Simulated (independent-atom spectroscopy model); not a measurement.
**Rb₃HS₂O₈: neutron scattering length density**

Material: Rb₃HS₂O₈, density 3.451 g/cm³ (from a DFT-relaxed cell). Computed from tabulated neutron scattering lengths and cross sections; absorption goes as the wavelength, and magnetic scattering is left out.

Wavelength 2.36 Å, hydrogen as deuterium at the same cell volume (the density given is that of the natural compound).

* Scattering length density: 3.70 × 10⁻⁶ Å⁻²
* Critical q: 0.0136 Å⁻¹
* Absorption coefficient: 0.0134 cm⁻¹
* Incoherent coefficient: 0.0165 cm⁻¹
* N × coherent cross section (no crystal structure): 0.279 cm⁻¹
* 1/e length, absorption and incoherent: 335 mm
* X-ray scattering length density at Cu Kα (rₑNΣf₁, Henke): 27.1 × 10⁻⁶ Å⁻²
